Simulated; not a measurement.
TlAt in the CsCl-type structure

The computed numbers are results of PBEsol, scalar-relativistic (no spin polarisation) in a plane-wave PAW code at 600 eV, 6×6×6 k-mesh, Gaussian smearing of 0.05 eV; PAW files: the program's generated set soft_2.

```xyz
2
Lattice="4.2148 0.0000 0.0000 0.0000 4.2148 0.0000 0.0000 0.0000 4.2148" Properties=species:S:1:pos:R:3 pbc="T T T"
Tl    0.0000    0.0000    0.0000
At    2.1074    2.1074    2.1074
```

The structure was built from a prototype; whether the compound forms in it isn't claimed.

The run above is the reference. The same cell was run again with other input settings; several of them aren't fit for production, so the rows show the settings' effect and aren't properties of the material.

| keys changed | outcome | ΔE (meV/atom) | P (GPa) | gap on the mesh (eV) | cell moment (μB) | largest force component (eV/Å) | SCF iterations | rough core-seconds | new warnings |
| --- | --- | --- | --- | --- | --- | --- | --- | --- | --- |
| none (reference) | converged | 0.0 | 0.0 | 1.06 | – | 0.000 | – | – | – |
| scf.initial_density.chi_scale: 0.0 | converged | 0.0 | 0.0 | 1.06 | – | 0.000 | 7 | 8 | – |
| scf.eigensolver.kind: "davidson"; crystal.symmetry: {"detect": false} | converged | 0.0 | 0.0 | 1.06 | – | 0.000 | 8 | 70 | – |

These changes also left energy (to 0.1 meV/atom), pressure, gap, moment and forces as in the reference: scf.occupations.width: 0.05 → 0.15 | scf.occupations.method: "gaussian" → "fermi_dirac"; scf.occupations.width: 0.05 → 0.01 | scf.mixing.algorithm: "broyden"; scf.mixing.beta: 0.9; scf.mixing.ndim: 4.

ΔE is the energy with the smearing extrapolated to zero. It is left out where the change alters the Hamiltonian or the spin treatment. The varied runs start from atomic densities (corrected by the program's trained start where that serves), with the default search for lower states unless a row changes it.

(1) What happens with these changes: basis.ecutwfc: 600 → "300 eV"; scf.convergence.dr2_threshold: 1e-11?

(2) What happens with these changes: hamiltonian.dispersion: "d4"?

Answers:

(1) outcome converged, ΔE (meV/atom) 10072.6, P (GPa) -0.2, gap on the mesh (eV) 1.07, largest force component (eV/Å) 0.000, SCF iterations 10, rough core-seconds 2.7.

(2) outcome converged, P (GPa) -0.9, gap on the mesh (eV) 1.06, largest force component (eV/Å) 0.000, SCF iterations 7, rough core-seconds 6.

Changing scf.initial_density.chi_scale only steers the path to self-consistency, so the energy stays within 0.5 meV/atom.

The pair part of a dispersion correction pulls inward (a three-body part mostly pushes out), and in metals and ionic crystals with large ions it often overbinds.

2 further runs (cut off, refused for memory, with changed atoms or starts, or in doubt) are left out.

Of the reference: Semilocal functionals underestimate band gaps, commonly by a third or more. Scalar-relativistic only: spin–orbit splittings of the heavy atoms' levels are missing. The cutoff lies a little under the one recommended for one of the datasets.

Hardware used for the timed runs behind this: 4 threads of Arm Neoverse N1. The hosts were shared, and the program was a development build.
